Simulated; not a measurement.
Problem. Na (dhcp (α-La type), P6_3/mmc) is relaxed with plane-wave PAW LDA. What lattice parameters of the conventional cell result?

Solution. a = 3.625 Å, c = 11.747 Å.

The workflow started from a Materials Project entry (that database holds measured and hypothetical structures alike); the Crystallography Open Database files this formula in space group No. 194, but the cells were not matched. It is not the phase usual at ambient conditions (space group No. 229). The LDA relaxation kept the symmetry of its start; its stability against distortions is not shown here. Axis ratios of metals converge slowly with the k-mesh, so a and c are less sure than the volume.

Potentials: the later of the program's two PAW sets.
